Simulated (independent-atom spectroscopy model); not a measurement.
**X-ray reflectivity of Cr / SnO₂ / Si**

Model calculation of the specular X-ray reflectivity by Parratt recursion with Névot-Croce roughness and Henke factors; no beam divergence or background; θ is the grazing angle of incidence, not 2θ. Photon energy 8047.8 eV; layers from the top.

| layer | density (g/cm³) | thickness (nm) | roughness of its top (nm) |
| --- | --- | --- | --- |
| Cr | 7 | 10.8 | 0.18 |
| SnO₂ | 6.25 | 45.5 | 0.69 |
| Si | 2.33 | substrate | 0.64 |

```
θ (°)  log₁₀ R
 0.07    -0.02
 0.09    -0.02
 0.11    -0.03
 0.13    -0.03
 0.15    -0.04
 0.17    -0.05
 0.19    -0.05
 0.21    -0.06
 0.23    -0.07
 0.25    -0.08
 0.27    -0.10
 0.29    -0.12
 0.31    -0.14
 0.33    -0.20
 0.35    -0.31
 0.37    -0.46
 0.39    -0.56
 0.41    -0.76
 0.43    -0.88
 0.45    -1.01
 0.47    -1.33
 0.49    -1.29
 0.51    -1.55
 0.53    -1.81
 0.55    -1.64
 0.57    -1.89
 0.59    -2.06
 0.61    -1.80
 0.63    -1.95
 0.65    -2.19
 0.67    -1.95
 0.69    -1.96
 0.71    -2.28
 0.73    -2.23
 0.75    -2.10
 0.77    -2.32
 0.79    -2.60
 0.81    -2.39
 0.83    -2.41
 0.85    -2.81
```

The reflectivity stays below one half from 0.35° on. Away from its ends the grid shows 6 minima deeper than 0.02 in log₁₀ R, and log₁₀ R is -2.8 at 0.85°. Above the critical angle this step would barely resolve the fastest fringes.
